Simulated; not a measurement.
(100) slab cut from the bulk of MgTl, 15 Å of vacuum:

```yaml
crystal:
  lattice:
    - [3.69361, 0.00000, 0.00000]
    - [0.00000, 3.69361, 0.00000]
    - [0.00000, 0.00000, 26.08084]
  atoms:
    - { symbol: Tl, position: [0.50000, 0.50000, 0.28757] }
    - { symbol: Mg, position: [0.00000, 0.00000, 0.35838] }
    - { symbol: Tl, position: [0.50000, 0.50000, 0.42919] }
    - { symbol: Mg, position: [0.00000, 0.00000, 0.50000] }
    - { symbol: Tl, position: [0.50000, 0.50000, 0.57081] }
    - { symbol: Mg, position: [0.00000, 0.00000, 0.64162] }
    - { symbol: Tl, position: [0.50000, 0.50000, 0.71243] }
```

Method: DFT PBE, scalar-relativistic, plane waves, PAW. Plane waves to 420 eV, a k mesh through Γ of 9×9×1 on the computed 7-atom cell and Gaussian smearing (0.10 eV); no spin polarisation. A dipole correction removes the field between periodic images along c.

This base run converges in 7 iterations with a largest force of 0.121 eV/Å and a work function of 3.74 eV on the top face.

Settings are then changed, some of them on purpose to poor values; changes count from the base run. The slab isn't stoichiometric, so no surface energy is given.

(1) What does each change do? dipole ramp at c = 0.662; occupations gaussian 0.01 eV; no preconditioner, β = 0.7; k mesh 4×4×1; k mesh 13×13×1; n_extra_bands = 30; occupations gaussian 1.5 eV.

Settings at which electrons spill into the vacuum are left out.

Spin-orbit coupling is left out, which matters for the bands of heavy elements.

Results:

(1) 
```
                      change    outcome  SCF iterations  ΔE at zero smearing (meV/atom)  Δφ top (eV)  largest force (eV/Å)
    dipole ramp at c = 0.662    refused               0                                                                   
occupations gaussian 0.01 eV  converged               9                            +0.1        -0.01                 0.130
  no preconditioner, β = 0.7  converged              10                             0.0         0.00                 0.121
                k mesh 4×4×1  converged              10                           +53.6        -0.05                 0.387
              k mesh 13×13×1  converged               8                            +4.1        +0.03                 0.111
          n_extra_bands = 30  converged               7                             0.0         0.00                 0.121
 occupations gaussian 1.5 eV  converged               7                            -0.4        +0.24                 0.188
```

Wall-clock times, where recorded: PBE cell relaxation (2 atoms), 7.7 s; PBE single point (7 runs, 7 atoms), 4.8 to 22 s each. They ran on 2 threads of Arm Neoverse V1. Launch command: `dft run input.yaml --threads 2 --pin off --max-ram 5632MiB --backend cpu --events-out ev --progress --plain --runs-dir out`. Each time covers all that its run computed. The hosts were shared with other jobs. The program was a development build.
